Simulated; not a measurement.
**Question.** Each is relaxed and computed with an electronic-structure code at the r²SCAN level (PAW), without a dispersion correction. Which is the only metal?
A) GeTePt, P2_13 (Ge on 4a, Te on 4a, Pt on 4a)
B) PtSe2, CdI2 type
C) TaAsO5, Pnma (Pearson symbol oP28)
D) TaSiPt, Pnma (Ta on 4c, Si on 4c, Pt on 4c)

**Answer.** D, TaSiPt, Pnma (Ta on 4c, Si on 4c, Pt on 4c). TaSiPt: metal; TaAsO5: gap 3.71 eV (direct); PtSe2: gap 0.55 eV (indirect); GeTePt: gap 0.37 eV (indirect). Standing as an ambient phase not checked: TaSiPt, Pnma (Ta on 4c, Si on 4c, Pt on 4c); TaAsO5, Pnma (Pearson symbol oP28); GeTePt, P2_13 (Ge on 4a, Te on 4a, Pt on 4a). Weakly bound layers, chains or molecules computed without a dispersion correction, so cells and soft constants are ill determined: PtSe2, CdI2 type. Its gap here comes from layers that relaxed too far apart (c = 5.83 Å); real bulk PtSe2 is a semimetal. All cells were relaxed under the symmetry of their starts (and spin orders); stability against distortions was not tested throughout. Rows with no word on spin ran without spin polarisation. Spin–orbit coupling is left out wherever it is not named.

Potentials: the earlier of the program's two PAW sets.
